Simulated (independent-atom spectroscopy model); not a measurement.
## X-ray reflectivity of TaN / Ru / ZrO₂ / Si

Calculated: specular X-ray reflectivity by Parratt recursion with Névot-Croce roughness and Henke factors; no beam divergence or background; θ is the grazing angle of incidence, not 2θ. Photon energy 17479.3 eV; layers from the top.

| layer | density (g/cm³) | thickness (nm) | roughness of its top (nm) |
| --- | --- | --- | --- |
| TaN | 13.09 | 3.73 | 0.15 |
| Ru | 12.38 | 2.76 | 0.51 |
| ZrO₂ | 5.28 | 13.9 | 0.8 |
| Si | 2.33 | substrate | 0.62 |

```csv
θ (°),log₁₀ R
0.07,-0.02
0.09,-0.03
0.11,-0.04
0.13,-0.06
0.15,-0.09
0.17,-0.19
0.19,-0.29
0.21,-0.34
0.23,-0.48
0.25,-0.73
0.27,-0.95
0.29,-1.11
0.31,-1.35
0.33,-1.79
0.35,-2.28
0.37,-2.26
0.39,-2.23
0.41,-2.36
0.43,-2.39
0.45,-2.25
0.47,-2.18
0.49,-2.25
0.51,-2.42
0.53,-2.56
0.55,-2.61
0.57,-2.67
0.59,-2.84
0.61,-3.11
0.63,-3.29
0.65,-3.25
0.67,-3.24
0.69,-3.33
0.71,-3.42
0.73,-3.37
0.75,-3.30
0.77,-3.31
0.79,-3.40
0.81,-3.49
0.83,-3.51
0.85,-3.52
```

The reflectivity stays below one half from 0.21° on. Away from its ends the grid shows 4 minima deeper than 0.02 in log₁₀ R, and log₁₀ R is -3.5 at 0.85°.
